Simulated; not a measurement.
**Gradients around a point defect in SiC with phosphorus replacing Si**

Defect: phosphorus replacing Si, cell charge +1, 54 atoms; a supercell of SiC (zinc blende type, F-43m) built from a COD entry, with the ions relaxed around the defect (PBE).

Space group F-43m (No. 216); a = 13.0740 Å.

```csv
site,Wyckoff,site symmetry,x,y,z
P,4a,-43m,0.0000,0.0000,0.0000
Si2,48h,..m,0.1671,0.0014,0.1671
Si5,16e,.3m,0.3336,0.8336,0.1664
Si9,16e,.3m,0.6668,0.6668,0.3332
Si15,24f,2.mm,0.5000,0.6662,0.5000
C28,16e,.3m,0.0808,0.9192,0.0808
C29,24g,2.mm,0.2500,0.9164,0.2500
C33,48h,..m,0.5833,0.7498,0.4167
C41,16e,.3m,0.4167,0.5833,0.4167
C54,4c,-43m,0.7500,0.2500,0.7500
```

One atom of each set is listed; the run and its k-mesh use a cell of 54 atoms with edges of 9.24, 9.24, 9.24 Å.

The numbers come from a DFT calculation (PBE, plane waves and PAW (field gradients read without the response of the frozen cores, which leaves them typically 4 to 6 % off), scalar-relativistic, 420 eV cutoff, Γ-centred 3×3×3 k-points, Fermi–Dirac smearing 0.01 eV, cell charge +1).

V_zz is the principal component of the electric field gradient with the largest magnitude, and η = (V_xx − V_yy)/V_zz.

Task: List the sites by distance from the defect with their parameters.

Result: The run is not spin-polarised.

```
site  atoms alike  distance (Å)  V_zz (10²¹ V/m²)     η
   P            1          0.00              0.00     –
 C28            4          1.83              1.80  0.00
 Si2           12          3.09              1.27  0.42
 C33           12          3.62            -0.029  0.32
Si15            6          4.36              0.21  0.96
 C29            6          4.75              0.38  0.37
 Si9            4          5.34             -0.12  0.00
 Si5            4          5.34             -0.23  0.00
 C54            1          5.66              0.00     –
 C41            4          5.66            -0.008  0.00
```

In the pure host every site is cubic and has no gradient, so all of these come from the defect and its images; values under about 0.05 can also be noise of the relaxation.

The impurity has 4 C at 1.83 Å.

The defect repeats with the cell of 54 atoms, so it feels its images. C29, Si9, Si5, C54 and C41 lie about as near to a second image as to the first, so V_zz and η there (zeros too) aren't those beside a lone defect. The relaxation keeps the site symmetry -43m of the start, so the impurity can't leave its site; a start off the site could end lower. A uniform background compensates the cell's charge. Where η is near 1 the sign of V_zz means little.

Timing: the run behind this (54 atoms in its input) took 51 s (wall time) on 4 threads of Intel Xeon Platinum 8259CL (Skylake/Cascade Lake), with a peak memory of 2.2 GiB. Launch command: `dft run input.yaml --threads 4 --pin off --max-ram 8192MiB --backend cpu --events-out ev --progress --plain --runs-dir out`. The machine was shared, and the program was a development build.
